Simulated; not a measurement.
CsCl-type CmPd

Computed with an electronic-structure code (plane waves, PAW, 420 eV cutoff): PBE, scalar-relativistic, collinear spin, 10×10×10 k-mesh, Gaussian smearing of 0.05 eV. The datasets are the program's generated set soft_2.

```yaml
crystal:
  lattice:
    - [3.56828, 0.00000, 0.00000]
    - [0.00000, 3.56828, 0.00000]
    - [0.00000, 0.00000, 3.56828]
  atoms:
    - { symbol: Cm, position: [0.00000, 0.00000, 0.00000] }
    - { symbol: Pd, position: [0.50000, 0.50000, 0.50000] }
```

This is a trial structure made by placing the elements on a prototype's sites, so it needn't be the stable form.

The geometry is fixed. Moments are started on Cm in several ways. q is the propagation vector of an order in a doubled cell, in units of this cell's reciprocal vectors; doubled cells take an equivalent mesh or are counted from a ferromagnetic run in the same cell, unless said otherwise. Energies count from the first row, the state in which the cell was relaxed.

The starts:
- ferromagnetic
- no spin polarisation
- antiparallel, q = (0, 0, 1/2)
- antiparallel, q = (0, 1/2, 1/2)
- antiparallel, q = (1/2, 1/2, 1/2)

Q: Which start ends lowest?

A: Lowest: antiparallel, q = (0, 1/2, 1/2).

```csv
start,largest typed moment (μB),ΔE (meV/atom),gap on the mesh (eV),P (GPa),final spin moments (μB)
ferromagnetic,7.48,0.0,metal,0.0,Cm 6.76; Pd 0.08
no spin polarisation,0.00,2489.0,metal,-9.5,none
"antiparallel, q = (0, 0, 1/2)",7.00,0.0,metal,-0.2,"Cm 6.72, -6.72"
"antiparallel, q = (0, 1/2, 1/2)",7.00,-4.1,metal,-0.1,"Cm 6.76, -6.76"
"antiparallel, q = (1/2, 1/2, 1/2)",7.00,5.5,metal,0.0,"Cm 6.73, -6.73"
```

The program noted a lower state or an instability beside: antiparallel, q = (1/2, 1/2, 1/2). The lower rows of the table may be what it saw.

The row without spin polarisation prices the pairing of the open shell's electrons, not a magnetic ordering energy.

Only orders that fit these small cells were tried, so the real crystal's order may be another.

Without a U the 5f levels of Cm lie too near the Fermi level, so their share of the states there, and what hangs on it, is overstated. Spin–orbit coupling is left out. Site moments are of spin, integrated over atomic spheres.

A lower state of the open shells can't be excluded.

Cost: 7 of the runs behind this (inputs of 2 to 4 atoms) needed 2.4 s to 4.3 min of wall time each (median 17 s), on 2 threads (processor not recorded). The program was a development build.
